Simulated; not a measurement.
**Question.** Y₂C in space group R-3m (No. 166; Y on 6c, C on 3a) is relaxed with DFT-PBE with PAW potentials. What lattice parameters of the conventional cell result?

**Answer.** a = 3.607 Å, c = 18.424 Å.

**Question.** Give the free coordinates with the occupied sites.

**Answer.** In one choice of origin and axes:

```
atom  site  symmetry       x       y       z
----  ----  --------  ------  ------  ------
Y       6c        3m  0.0000  0.0000  0.2602
C       3a       -3m  0.0000  0.0000  0.0000
```

**Question.** Is it a metal or does it have a gap at this level?

**Answer.** No gap at this level.

The workflow started from a Materials Project entry (that database holds measured and hypothetical structures alike); the Crystallography Open Database files this formula in space group No. 166, but the cells were not matched. Its standing as an ambient phase is unchecked. The PBE relaxation kept the symmetry of its start; its stability against distortions is not shown here. No spin polarisation was allowed. Spin–orbit coupling is left out wherever it is not named.

Potentials: the later of the program's two PAW sets.
